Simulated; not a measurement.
Input:

Input:
```yaml
crystal:
  lattice:
    - [3.1749089023, 0.0, 0.0]
    - [-1.5874544511, 2.7773250142, 0.0]
    - [0.0, 0.0, 36.0]
  periodic: [true, true, false]
  atoms:
    - { symbol: F, position: [0.3333333333, 0.6666666667, 0.4308727528] }
    - { symbol: Ta, position: [0.6666666667, 0.3333333333, 0.4697804176] }
    - { symbol: C, position: [0.0, 0.0, 0.5] }
    - { symbol: Ta, position: [0.3333333333, 0.6666666667, 0.5302195824] }
    - { symbol: F, position: [0.6666666667, 0.3333333333, 0.5691272472] }
kpoints:
  mp_grid: { grid: [24, 24, 1] }
basis: { xc_grid: 2 }
hamiltonian:
  xc: pbe
  pseudopotentials: { kind: paw }
scf:
  occupations: { method: gaussian, width: 0.05 }
relax:
  f_tol: 0.005
  max_steps: 150
output:
  eigenvalues: true
  stress: true
  write_potential: true
  volumetric_format: []
```

Output (shortened):

```
WARN output.stress: scf.convergence.dr2_threshold = 2.5e-8 eV (the default of a walk held to its f_tol) is looser than the 5e-10 eV advised for a printed …
Pseudopotential: F, paw, valence charge 7
Pseudopotential: Ta, paw, valence charge 13
Pseudopotential: C, paw, valence charge 4
Functional definition: PBE
Crystal: 5 atoms, lattice volume = 317.439 Å³
Basis set: ecut = 420 eV, 6273 PW (Γ), exchange–correlation on 48×48×486 points (8 copies of the dense FFT grid, shifted against one another)
Bands: 27, of which v1, the nominal top of the filled ones, is band 22 counted from 1 (21 counted from 0)
Symmetry: 4 space group operations
Space group: C2/m (ITA 12), of the structure as read, at distance tolerance 6.8e-5 Å
k-points: 157 of 576
SCF iter   1: F=—  HF=-21734.458289 eV  |F-HF|=—  |Δ(HF+E_count)|=         —  Δρ=3.44e-3  dr2=9.92e-2  ethr=1.77e-3  ⟨swp⟩=12.4  Hψ=32284  notcnv=0
preconditioner: auto → LDOS
SCF iter   2: F=—  HF=-21734.444826 eV  |F-HF|=—  |Δ(HF+E_count)|=   1.35e-2  Δρ=1.89e-3  dr2=4.03e-2  ethr=2.26e-4  ⟨swp⟩=5.7  Hψ=13748  notcnv=0  defer=110
SCF iter   3: F=—  HF=-21734.433918 eV  |F-HF|=—  |Δ(HF+E_count)|=   1.09e-2  Δρ=5.40e-4  dr2=1.79e-3  ethr=9.16e-5  ⟨swp⟩=4.1  Hψ=10403  notcnv=0  defer=110
SCF iter   4: F=—  HF=-21734.433784 eV  |F-HF|=—  |Δ(HF+E_count)|=   1.34e-4  Δρ=2.44e-4  dr2=1.55e-4  ethr=4.07e-6  ⟨swp⟩=3.5  Hψ=10441  notcnv=0  defer=109
SCF iter   5: F=—  HF=-21734.433775 eV  |F-HF|=—  |Δ(HF+E_count)|=   8.36e-6  Δρ=4.66e-5  dr2=3.65e-6  ethr=3.52e-7  ⟨swp⟩=3.3  Hψ=9003  notcnv=0  defer=109
iter 6 did not close the SCF: its close was put off until two iterations running show no level that it waits for move by more than its bar …
SCF iter   6: F=-21734.433784 eV  HF=-21734.433783 eV  |F-HF|=3.69e-7  |Δ(HF+E_count)|=   8.01e-6  Δρ=1.14e-5  dr2=2.80e-7  ethr=1.42e-9  ⟨swp⟩=29.5  Hψ=61901  notcnv=0
iter 7 did not close the SCF: its close was put off until two iterations running show no level that it waits for move by more than its bar …
SCF iter   7: F=-21734.433784 eV  HF=-21734.433784 eV  |F-HF|=7.23e-8  |Δ(HF+E_count)|=   3.84e-7  Δρ=4.10e-6  dr2=3.49e-8  ethr=6.37e-10  ⟨swp⟩=14.8  Hψ=47594  notcnv=0
SCF iter   8: F=-21734.433784 eV  HF=-21734.433784 eV  |F-HF|=1.91e-8  |Δ(HF+E_count)|=   6.47e-8  Δρ=1.50e-6  dr2=6.66e-9  ethr=7.94e-11  ⟨swp⟩=13.8  Hψ=44075  notcnv=0
SCF 1 converged in 8 iterations: F = -21734.433784 eV  dr2 = 6.66e-9
relax step   1: F+E_penalty+E_count = -21734.43378377 eV  Δ(F+E_penalty+E_count) = +0.000e0 eV  max|allowed force component| = 1.237e-1 eV/Å  Δτ_max = 0.0000 Å  (8 SCF iters, dr2 threshold 6.25e-7 eV, accepted)
Crystal: 5 atoms, lattice volume = 317.439 Å³
iter 1 solved again at ethr=1.25e-5 eV; its pass at ethr=3.10e-3 eV (dr2=5.52e-3 eV) is discarded
SCF iter   1: F=—  HF=-21734.435889 eV  |F-HF|=—  |Δ(HF+E_count)|=         —  Δρ=1.34e-3  dr2=5.06e-3  ethr=1.25e-5  ⟨swp⟩=3.0  Hψ=16536  notcnv=0  defer=109
preconditioner: auto → LDOS
SCF iter   2: F=—  HF=-21734.435662 eV  |F-HF|=—  |Δ(HF+E_count)|=   2.27e-4  Δρ=8.53e-4  dr2=3.58e-3  ethr=1.15e-5  ⟨swp⟩=3.5  Hψ=10563  notcnv=0  defer=109
SCF iter   3: F=—  HF=-21734.434766 eV  |F-HF|=—  |Δ(HF+E_count)|=   8.97e-4  Δρ=1.91e-4  dr2=1.21e-4  ethr=8.14e-6  ⟨swp⟩=3.1  Hψ=8386  notcnv=0  defer=109
SCF iter   4: F=—  HF=-21734.434698 eV  |F-HF|=—  |Δ(HF+E_count)|=   6.72e-5  Δρ=5.43e-5  dr2=1.03e-5  ethr=2.76e-7  ⟨swp⟩=3.3  Hψ=8786  notcnv=0  defer=109
SCF iter   5: F=-21734.434698 eV  HF=-21734.434696 eV  |F-HF|=1.20e-6  |Δ(HF+E_count)|=   2.00e-6  Δρ=1.26e-5  dr2=2.61e-7  ethr=2.17e-9  ⟨swp⟩=25.6  Hψ=62286  notcnv=0
SCF 2 converged in 5 iterations: F = -21734.434698 eV  dr2 = 2.61e-7
relax step   2: F+E_penalty+E_count = -21734.43469762 eV  Δ(F+E_penalty+E_count) = -9.139e-4 eV  max|allowed force component| = 1.853e-1 eV/Å  Δτ_max = 0.0232 Å  (5 SCF iters, dr2 threshold 9.57e-7 eV, accepted)
Crystal: 5 atoms, lattice volume = 317.439 Å³
SCF iter   1: F=—  HF=-21734.436194 eV  |F-HF|=—  |Δ(HF+E_count)|=         —  Δρ=5.38e-4  dr2=7.50e-4  ethr=1.58e-5  ⟨swp⟩=2.7  Hψ=9849  notcnv=0  defer=109
preconditioner: auto → LDOS
SCF iter   2: F=—  HF=-21734.436141 eV  |F-HF|=—  |Δ(HF+E_count)|=   5.34e-5  Δρ=3.80e-4  dr2=7.54e-4  ethr=1.70e-6  ⟨swp⟩=4.7  Hψ=12655  notcnv=0  defer=109
SCF iter   3: F=—  HF=-21734.435982 eV  |F-HF|=—  |Δ(HF+E_count)|=   1.58e-4  Δρ=1.06e-4  dr2=5.22e-5  ethr=1.70e-6  ⟨swp⟩=2.9  Hψ=8118  notcnv=0  defer=109
iter 4 did not close the SCF: its close was put off until two iterations running show no level that it waits for move by more than its bar …
SCF iter   4: F=-21734.435970 eV  HF=-21734.435971 eV  |F-HF|=7.32e-7  |Δ(HF+E_count)|=   1.15e-5  Δρ=1.27e-5  dr2=1.15e-6  ethr=4.88e-9  ⟨swp⟩=25.4  Hψ=65450  notcnv=0
SCF iter   5: F=-21734.435971 eV  HF=-21734.435971 eV  |F-HF|=8.88e-8  |Δ(HF+E_count)|=   1.18e-7  Δρ=5.18e-6  dr2=5.77e-8  ethr=2.60e-9  ⟨swp⟩=16.3  Hψ=50349  notcnv=0
SCF 3 converged in 5 iterations: F = -21734.435971 eV  dr2 = 5.77e-8
relax step   3: F+E_penalty+E_count = -21734.43597097 eV  Δ(F+E_penalty+E_count) = -1.273e-3 eV  max|allowed force component| = 1.348e-2 eV/Å  Δτ_max = 0.0078 Å  (5 SCF iters, dr2 threshold 2.15e-6 eV, accepted)
Crystal: 5 atoms, lattice volume = 317.439 Å³
SCF iter   1: F=—  HF=-21734.436044 eV  |F-HF|=—  |Δ(HF+E_count)|=         —  Δρ=5.21e-5  dr2=9.14e-6  ethr=2.55e-7  ⟨swp⟩=2.1  Hψ=8610  notcnv=0
preconditioner: auto → LDOS
SCF iter   2: F=—  HF=-21734.435987 eV  |F-HF|=—  |Δ(HF+E_count)|=   5.66e-5  Δρ=3.22e-5  dr2=4.63e-6  ethr=2.08e-8  ⟨swp⟩=4.3  Hψ=11636  notcnv=0
SCF iter   3: F=—  HF=-21734.435987 eV  |F-HF|=—  |Δ(HF+E_count)|=   8.83e-7  Δρ=9.74e-6  dr2=2.89e-7  ethr=1.05e-8  ⟨swp⟩=3.4  Hψ=9025  notcnv=0
SCF iter   4: F=-21734.435987 eV  HF=-21734.435987 eV  |F-HF|=2.81e-8  |Δ(HF+E_count)|=   4.61e-8  Δρ=1.63e-6  dr2=4.75e-9  ethr=5.68e-11  ⟨swp⟩=18.2  Hψ=53563  notcnv=0
SCF 4 converged in 4 iterations: F = -21734.435987 eV  dr2 = 4.75e-9
relax step   4: F+E_penalty+E_count = -21734.43598662 eV  Δ(F+E_penalty+E_count) = -1.566e-5 eV  max|allowed force component| = 6.277e-3 eV/Å  Δτ_max = 0.0011 Å  (4 SCF iters, accepted)
Crystal: 5 atoms, lattice volume = 317.439 Å³
SCF iter   1: F=—  HF=-21734.436096 eV  |F-HF|=—  |Δ(HF+E_count)|=         —  Δρ=2.48e-5  dr2=1.24e-6  ethr=4.43e-8  ⟨swp⟩=2.3  Hψ=8750  notcnv=0
preconditioner: auto → LDOS
SCF iter   2: F=—  HF=-21734.435989 eV  |F-HF|=—  |Δ(HF+E_count)|=   1.07e-4  Δρ=7.53e-6  dr2=1.51e-7  ethr=2.82e-9  ⟨swp⟩=4.8  Hψ=12853  notcnv=0
SCF iter   3: F=-21734.435989 eV  HF=-21734.435989 eV  |F-HF|=8.58e-9  |Δ(HF+E_count)|=   9.61e-8  Δρ=1.22e-6  dr2=4.37e-9  ethr=5.68e-11  ⟨swp⟩=20.2  Hψ=50506  notcnv=0
SCF 5 converged in 3 iterations: F = -21734.435989 eV  dr2 = 4.37e-9
relax step   5: F+E_penalty+E_count = -21734.43598945 eV  Δ(F+E_penalty+E_count) = -2.824e-6 eV  max|allowed force component| = 2.245e-4 eV/Å  Δτ_max = 0.0004 Å  (3 SCF iters, accepted)
WARN: The output density's exchange-correlation potential varies sharply where the density is thin …
the relaxation is at rest under the 4 symmetry operations that the run kept from its start: a minimum is not shown …
SCF converged after 3 iterations
Stability not checked: this state was not tested for a lower state beside it, because too few of the mixer's solves of this state at the end of the SCF gave a …
Free energy (F): -21734.435989 eV
Harris-Foulkes:  -21734.435989 eV  (|F-HF|=8.58e-9)
Internal energy: -21734.434820 eV  (E = F + TS)
E sigma→0 (E₀):  -21734.435405 eV
Entropy (-TS):   -0.001169 eV (-0.234 meV/atom)
Fermi energy:    -3.856696 eV
--- Per-component energies (eV) ---
  E_band       = -1141.289868
  E_kinetic    = 1239.114771
  E_local      = -142178.063572  (includes V_loc(G=0)·N_el)
  E_nonlocal   = 203.737213
  E_hartree    = 70316.840619
  E_xc         = -646.179333
  E_vxc        = -674.346951  (∫ρ·V_xc dr)
  E_paw        = -17293.919593  (= ΣΔE_a)
  E_vpaw       = -365.425170  (= ΣTr[D̂ρ^β])
  E_aug_tail   = 0.004459  (compensation charges beyond the density's cutoff)
  E_ewald      = 66624.030615
  E_smearing   = -0.001169  (= −TS)
  E_closure    =  0.000000  (closes the sum)
  Σ components = -21734.435989   (vs F -21734.435989, Δ=0.00e0)
  [band-id]    e_kinetic+e_local+e_nonlocal+2·e_hartree+e_vxc+e_vpaw+e_augmentation_tail = -1141.298011   (vs E_band -1141.289868, Δ=-8.14e-3)
--- Forces (eV/Å), atoms counted from 1 ---
  atom   1  F      0.00000000    -0.00010113    -0.00002751
  atom   2  Ta     0.00000000     0.00022454     0.00008872
  atom   3  C      0.00000000     0.00000000     0.00000000
  atom   4  Ta     0.00000000    -0.00022454    -0.00008872
  atom   5  F      0.00000000     0.00010113     0.00002751
  max |Σ_I F_I| component: 0.0 eV/Å
--- 2D stress c σ (N/m, compression-positive) ---
        1.625865       0.000000       0.000000
        0.000000       0.682414       0.000000
        0.000000       0.000000       0.000000
  P = ½ c Tr σ = 1.1541 N/m
--- Band table (eV; the first three rows and the last of 157) ---
  k-point 0: bands = ["-73.0967", "-73.0173", "-40.1460", "-39.4905", "-39.4805", "-39.4370", "-39.3599", "-39.3427", "-29.8421", "-29.8056", "-17.6225", "-13.0665", "-11.5454", "-11.5022", "-11.2943", "-11.1651", "-11.1415", "-9.7097", "-9.0284", "-8.9550", …
  k-point 1: bands = ["-73.0960", "-73.0171", "-40.1431", "-39.5144", "-39.4839", "-39.4228", "-39.3675", "-39.3430", "-29.8388", "-29.8036", "-17.6018", "-13.0323", "-11.6246", "-11.4944", "-11.2279", "-11.1958", "-11.1434", "-9.6965", "-9.0871", "-8.9630", …
  k-point 2: bands = ["-73.0939", "-73.0167", "-40.1346", "-39.5622", "-39.4939", "-39.4034", "-39.3897", "-39.3440", "-29.8294", "-29.7977", "-17.5416", "-12.9333", "-11.7576", "-11.4731", "-11.2897", "-11.1500", "-11.1286", "-9.6628", "-9.2424", "-8.9841", …
  k-point 156: bands = ["-73.0426", "-73.0174", "-40.0524", "-39.9748", "-39.8232", "-39.5333", "-39.5139", "-39.4181", "-29.6904", "-29.6850", "-16.4317", "-12.3514", "-12.1603", "-11.7439", "-11.5880", "-11.5438", "-11.4612", "-10.0324", "-9.7665", …
--- Relaxed structure (5 steps of the walk, 5 accepted, 0 SCFs on fresh bases) ---
  F+E_penalty+E_count = -21734.43598945 eV   max|allowed force component| = 2.245e-4 eV/Å
  cell:  # Å, volume = 317.4391 Å³
    - [3.1749089023, -2.8578761275649466e-11, 0.0]
    - [-1.587454451125, 2.7773250142142896, 0.0]
    - [0.0, 0.0, 36.0]
  atoms:
    - { symbol: F, position: [0.3346420903937128, 0.6692841807874257, 0.43049552078945613] }
    - { symbol: Ta, position: [0.6676298753850394, 0.3352597507700786, 0.4696114637014393] }
    - { symbol: C, position: [0.0, 0.0, 0.4999999999999999] }
    - { symbol: Ta, position: [0.33237012461496057, 0.6647402492299213, 0.5303885362985605] }
    - { symbol: F, position: [0.665357909606287, 0.3307158192125741, 0.5695044792105438] }
```

Cost: about 7 core-minutes (a rough figure) on shared cores.

This run is a variant of the relaxed cell: strain -1 % along x, +0 % along y, atoms relaxed.

The layer was typed in or built on a layer type; whether it exists free-standing was not checked. The strained cell was held fixed while the atoms relaxed within its C2/m symmetry.

Potentials: the later of the program's two PAW sets.

The program is a plane-wave DFT code.
